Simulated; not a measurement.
A run. Input:

Input:
```yaml
crystal:
  lattice:
    - [0.0, 2.295879, 2.295879]
    - [2.295879, 0.0, 2.295879]
    - [2.295879, 2.295879, 0.0]
  atoms:
    - { symbol: P, position: [0.75, 0.75, 0.75] }
    - { symbol: B, position: [0.0, 0.0, 0.0] }
kpoints:
  mp_grid: { grid: [9, 9, 9] }
basis: { xc_grid: 2 }
hamiltonian:
  xc: pbesol
  pseudopotentials: { kind: paw }
scf:
  occupations: { method: gaussian, width: 0.05 }
relax:
  f_tol: 0.02
  max_steps: 150
  cell: {}
output: { eigenvalues: true }
```

Output (shortened):

```
Pseudopotential: P, paw, valence charge 5
Pseudopotential: B, paw, valence charge 3
Functional definition: PBEsol
Crystal: 2 atoms, lattice volume = 24.203 Å³
Basis set: ecut = 420 eV, 459 PW (Γ), exchange–correlation on 48×48×48 points (8 copies of the dense FFT grid, shifted against one another)
Bands: 8, of which v1, the nominal top of the filled ones, is band 4 counted from 1 (3 counted from 0)
Symmetry: 24 space group operations
Space group: F-43m (ITA 216), of the structure as read, at distance tolerance 2.9e-5 Å
k-points: 35 of 729 (time reversal used)
SCF iter   1: F=—  HF=-893.563719 eV  |F-HF|=—  |Δ(HF+E_count)|=         —  Δρ=4.44e-3  dr2=6.14e-3  ethr=1.77e-3  ⟨swp⟩=6.0  Hψ=2581  notcnv=0
preconditioner: auto → none
SCF iter   2: F=—  HF=-893.562346 eV  |F-HF|=—  |Δ(HF+E_count)|=   1.37e-3  Δρ=1.63e-3  dr2=7.48e-4  ethr=7.67e-5  ⟨swp⟩=2.2  Hψ=672  notcnv=0
SCF iter   3: F=—  HF=-893.562164 eV  |F-HF|=—  |Δ(HF+E_count)|=   1.82e-4  Δρ=5.28e-4  dr2=6.51e-5  ethr=9.35e-6  ⟨swp⟩=2.3  Hψ=419  notcnv=0
SCF iter   4: F=—  HF=-893.562164 eV  |F-HF|=—  |Δ(HF+E_count)|=   2.35e-7  Δρ=2.10e-4  dr2=1.03e-5  ethr=8.14e-7  ⟨swp⟩=1.0  Hψ=281  notcnv=0
SCF iter   5: F=—  HF=-893.562164 eV  |F-HF|=—  |Δ(HF+E_count)|=   4.02e-7  Δρ=3.29e-5  dr2=2.40e-7  ethr=1.29e-7  ⟨swp⟩=2.0  Hψ=420  notcnv=0
SCF iter   6: F=-893.562164 eV  HF=-893.562164 eV  |F-HF|=2.59e-10  |Δ(HF+E_count)|=   4.32e-8  Δρ=2.91e-6  dr2=1.96e-9  ethr=1.25e-9  ⟨swp⟩=5.9  Hψ=1445  notcnv=0
SCF 1 converged in 6 iterations: F = -893.562164 eV  dr2 = 1.96e-9
relax step   1: F+E_penalty+E_count = -893.56216438 eV  Δ(F+E_penalty+E_count) = +0.000e0 eV  max|allowed force component| = 3.331e-16 eV/Å  Δτ_max = 0.0000 Å  P = -7.303 GPa  Ω = 24.203 Å³  (6 SCF iters, dr2 threshold 1.00e-7 eV, accepted)
Crystal: 2 atoms, lattice volume = 23.554 Å³
iter 1 solved again at ethr=8.32e-5 eV; its pass at ethr=3.10e-3 eV (dr2=6.66e-3 eV) is discarded
SCF iter   1: F=—  HF=-893.586512 eV  |F-HF|=—  |Δ(HF+E_count)|=         —  Δρ=4.63e-3  dr2=6.75e-3  ethr=8.32e-5  ⟨swp⟩=1.9  Hψ=2724  notcnv=0
preconditioner: auto → none
SCF iter   2: F=—  HF=-893.584298 eV  |F-HF|=—  |Δ(HF+E_count)|=   2.21e-3  Δρ=1.09e-3  dr2=3.29e-4  ethr=8.32e-5  ⟨swp⟩=2.8  Hψ=545  notcnv=0
SCF iter   3: F=—  HF=-893.584195 eV  |F-HF|=—  |Δ(HF+E_count)|=   1.03e-4  Δρ=3.66e-4  dr2=3.48e-5  ethr=4.11e-6  ⟨swp⟩=2.0  Hψ=421  notcnv=0
SCF iter   4: F=—  HF=-893.584187 eV  |F-HF|=—  |Δ(HF+E_count)|=   7.91e-6  Δρ=6.45e-5  dr2=5.41e-7  ethr=4.35e-7  ⟨swp⟩=2.0  Hψ=420  notcnv=0
SCF iter   5: F=-893.584187 eV  HF=-893.584187 eV  |F-HF|=4.62e-10  |Δ(HF+E_count)|=   2.33e-7  Δρ=2.84e-6  dr2=8.26e-10  ethr=2.50e-9  ⟨swp⟩=6.3  Hψ=1585  notcnv=0
SCF 2 converged in 5 iterations: F = -893.584187 eV  dr2 = 8.26e-10
relax step   2: F+E_penalty+E_count = -893.58418709 eV  Δ(F+E_penalty+E_count) = -2.202e-2 eV  max|allowed force component| = 6.476e-17 eV/Å  Δτ_max = 0.0000 Å  P = -3.229 GPa  Ω = 23.554 Å³  energy of the carried Pulay correction = +5.099e-4 eV  (5 SCF …
Crystal: 2 atoms, lattice volume = 23.064 Å³
iter 1 solved again at ethr=5.15e-5 eV; its pass at ethr=3.10e-3 eV (dr2=4.12e-3 eV) is discarded
SCF iter   1: F=—  HF=-893.590704 eV  |F-HF|=—  |Δ(HF+E_count)|=         —  Δρ=3.70e-3  dr2=4.17e-3  ethr=5.15e-5  ⟨swp⟩=2.0  Hψ=2711  notcnv=0
preconditioner: auto → none
SCF iter   2: F=—  HF=-893.589323 eV  |F-HF|=—  |Δ(HF+E_count)|=   1.38e-3  Δρ=8.50e-4  dr2=1.95e-4  ethr=5.15e-5  ⟨swp⟩=2.7  Hψ=476  notcnv=0
SCF iter   3: F=—  HF=-893.589264 eV  |F-HF|=—  |Δ(HF+E_count)|=   5.91e-5  Δρ=2.88e-4  dr2=2.08e-5  ethr=2.43e-6  ⟨swp⟩=2.0  Hψ=420  notcnv=0
SCF iter   4: F=—  HF=-893.589260 eV  |F-HF|=—  |Δ(HF+E_count)|=   4.20e-6  Δρ=5.03e-5  dr2=3.17e-7  ethr=2.59e-7  ⟨swp⟩=2.0  Hψ=420  notcnv=0
SCF iter   5: F=-893.589260 eV  HF=-893.589260 eV  |F-HF|=2.31e-10  |Δ(HF+E_count)|=   1.36e-7  Δρ=2.14e-6  dr2=4.70e-10  ethr=2.50e-9  ⟨swp⟩=5.9  Hψ=1547  notcnv=0
SCF 3 converged in 5 iterations: F = -893.589260 eV  dr2 = 4.70e-10
relax step   3: F+E_penalty+E_count = -893.58926033 eV  Δ(F+E_penalty+E_count) = -5.073e-3 eV  max|allowed force component| = 7.401e-17 eV/Å  Δτ_max = 0.0000 Å  P = +0.228 GPa  Ω = 23.064 Å³  energy of the carried Pulay correction = +9.042e-4 eV  (5 SCF …
Crystal: 2 atoms, lattice volume = 23.096 Å³
iter 1 solved again at ethr=2.27e-7 eV; its pass at ethr=3.10e-3 eV (dr2=1.82e-5 eV) is discarded
SCF iter   1: F=—  HF=-893.589263 eV  |F-HF|=—  |Δ(HF+E_count)|=         —  Δρ=2.46e-4  dr2=1.84e-5  ethr=2.27e-7  ⟨swp⟩=1.6  Hψ=2511  notcnv=0
preconditioner: auto → none
SCF iter   2: F=—  HF=-893.589257 eV  |F-HF|=—  |Δ(HF+E_count)|=   5.85e-6  Δρ=5.66e-5  dr2=8.58e-7  ethr=2.27e-7  ⟨swp⟩=2.3  Hψ=410  notcnv=0
SCF iter   3: F=-893.589256 eV  HF=-893.589256 eV  |F-HF|=2.97e-8  |Δ(HF+E_count)|=   2.74e-7  Δρ=1.92e-5  dr2=9.12e-8  ethr=1.62e-9  ⟨swp⟩=6.3  Hψ=1505  notcnv=0
SCF 4 converged in 3 iterations: F = -893.589256 eV  dr2 = 9.12e-8
relax step   4: F+E_penalty+E_count = -893.58925645 eV  Δ(F+E_penalty+E_count) = +3.882e-6 eV  max|allowed force component| = 1.203e-16 eV/Å  Δτ_max = 0.0000 Å  P = -0.005 GPa  Ω = 23.096 Å³  energy of the carried Pulay correction = +8.785e-4 eV  (3 SCF …
Crystal: 2 atoms, lattice volume = 23.096 Å³
iter 1 solved again at ethr=1.70e-6 eV; its pass at ethr=3.10e-3 eV (dr2=1.36e-4 eV) is discarded
SCF iter   1: F=—  HF=-893.588554 eV  |F-HF|=—  |Δ(HF+E_count)|=         —  Δρ=8.09e-5  dr2=2.44e-7  ethr=1.70e-6  ⟨swp⟩=2.3  Hψ=3350  notcnv=0
preconditioner: auto → none
SCF iter   2: F=—  HF=-893.588556 eV  |F-HF|=—  |Δ(HF+E_count)|=   1.35e-6  Δρ=4.09e-5  dr2=5.19e-8  ethr=3.05e-9  ⟨swp⟩=2.2  Hψ=421  notcnv=0
SCF iter   3: F=—  HF=-893.588556 eV  |F-HF|=—  |Δ(HF+E_count)|=   1.60e-7  Δρ=8.55e-6  dr2=7.40e-9  ethr=6.49e-10  ⟨swp⟩=2.0  Hψ=420  notcnv=0
SCF iter   4: F=—  HF=-893.588556 eV  |F-HF|=—  |Δ(HF+E_count)|=   3.62e-9  Δρ=1.47e-6  dr2=1.09e-10  ethr=9.25e-11  ⟨swp⟩=2.5  Hψ=417  notcnv=0
SCF iter   5: F=-893.588556 eV  HF=-893.588556 eV  |F-HF|=2.16e-12  |Δ(HF+E_count)|=  1.86e-10  Δρ=9.10e-8  dr2=2.46e-12  ethr=1.00e-12  ⟨swp⟩=7.0  Hψ=1530  notcnv=0
SCF 5 converged in 5 iterations: F = -893.588556 eV  dr2 = 2.46e-12
relax step   5: F+E_penalty+E_count = -893.58855600 eV  Δ(F+E_penalty+E_count) = +7.004e-4 eV  max|allowed force component| = 7.401e-17 eV/Å  Δτ_max = 0.0000 Å  P = -0.048 GPa  Ω = 23.096 Å³  stress off target by 4.80e-2 GPa  SCF on the basis re-selected at …
basis re-selected at this cell: Δ(F+E_penalty+E_count) = +7.004e-4 eV, ΔP = -0.043 GPa vs the last step
the relaxation is at rest under the 24 symmetry operations that the run kept from its start: a minimum is not shown …
SCF converged after 5 iterations
Stability not checked: this state was not tested for a lower state beside it, because too few of the mixer's solves of this state at the end of the SCF gave a …
Free energy (F): -893.588556 eV
Harris-Foulkes:  -893.588556 eV  (|F-HF|=2.16e-12)
Internal energy: -893.588556 eV  (E = F + TS)
E sigma→0 (E₀):  -893.588556 eV
Fermi energy:    9.945851 eV
--- Per-component energies (eV) ---
  E_band       = 22.587369
  E_kinetic    = 121.964134
  E_local      = -66.876427  (includes V_loc(G=0)·N_el)
  E_nonlocal   = 45.286704
  E_hartree    = 16.594015
  E_xc         = -94.380489
  E_vxc        = -100.602651  (∫ρ·V_xc dr)
  E_paw        = -629.648977  (= ΣΔE_a)
  E_vpaw       = -10.372428  (= ΣTr[D̂ρ^β])
  E_aug_tail   = 0.000000  (compensation charges beyond the density's cutoff)
  E_ewald      = -286.588323
  E_core_change = 0.060807  (= ΣΔE_core)
  E_smearing   =  0.000000  (= −TS)
  E_closure    = 0.000000  (closes the sum)
  Σ components = -893.588556   (vs F -893.588556, Δ=0.00e0)
  [band-id]    e_kinetic+e_local+e_nonlocal+2·e_hartree+e_vxc+e_vpaw+e_augmentation_tail = 22.587362   (vs E_band 22.587369, Δ=-6.23e-6)
--- Forces (eV/Å), atoms counted from 1 ---
  atom   1  P      0.00000000     0.00000000     0.00000000
  atom   2  B      0.00000000     0.00000000     0.00000000
  max |Σ_I F_I| component: 1.16e-16 eV/Å
--- Stress (GPa, compression-positive) ---
       -0.047978       0.000000       0.000000
        0.000000      -0.047978       0.000000
        0.000000       0.000000      -0.047978
  P = ⅓ Tr σ = -0.0480 GPa (-0.480 kbar)
--- Band table (eV; the first three rows and the last of 35) ---
  k-point 0: bands = ["-6.2077", "9.3814", "9.3814", "9.3814", "12.7610", "12.7610", "12.7610", "16.8961"]
  k-point 1: bands = ["-5.9828", "7.8198", "9.0229", "9.0229", "13.2508", "13.2555", "13.2555", "17.5127"]
  k-point 2: bands = ["-5.3185", "5.1498", "8.3938", "8.3938", "13.4026", "14.0140", "14.0140", "18.7498"]
  k-point 34: bands = ["-1.2733", "1.4374", "3.4265", "4.3546", "14.2797", "15.4087", "16.3751", "18.3688"]
--- Relaxed structure (4 steps of the walk, 4 accepted, 1 SCFs on fresh bases) ---
  F+E_penalty+E_count = -893.58855600 eV   max|allowed force component| = 7.401e-17 eV/Å   (the final SCF, on the basis selected at the relaxed cell)
  cell:  # Å, volume = 23.0960 Å³
    - [0.0, 2.260316285948917, 2.260316285948917]
    - [2.260316285948917, 0.0, 2.260316285948917]
    - [2.260316285948917, 2.260316285948917, 0.0]
  atoms:
    - { symbol: P, position: [0.75, 0.75, 0.75] }
    - { symbol: B, position: [0.0, 0.0, 0.0] }
```

Cost: roughly 5 core-seconds on shared cores.

The cell was relaxed with PBEsol under the symmetry of its start.

Potentials: the later of the program's two PAW sets.

The program is a plane-wave DFT code.
